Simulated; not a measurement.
Monolayer Si (buckled pentagonal (penta-graphene)-type, P-42_1m in the vacuum cell, 6 atoms) under equal strain ε along x and y, atoms relaxed, the unnamed program at the PBE level (PAW). Strained cells keep size and symmetry, so the buckling height can relax but distortions that lower the symmetry or need a larger cell are not allowed; words on stability below refer to the unstrained layer.

| ε (%) | tension xx (N/m) |
|---|---|
| -4 | -0.90 |
| -2 | ? |
| 0 | 0.00 |
| 2 | 0.69 |
| 4 | 1.59 |

Problem. Fit the shown tensions and predict the withheld one.

Solution. A parabola gives σ = -0.01 + 31.1ε + (220)ε² N/m, whose slope estimates C11 + C12. At ε = -0.02 that is -0.54 N/m. The run itself gave -0.42 N/m.

The layer was typed in or built on a layer type; whether it exists free-standing was not checked. The cell was relaxed with PBE under the symmetry of its start. At this level the unstrained buckled layer is dynamically unstable (imaginary phonons).

Potentials: the later of the program's two PAW sets.
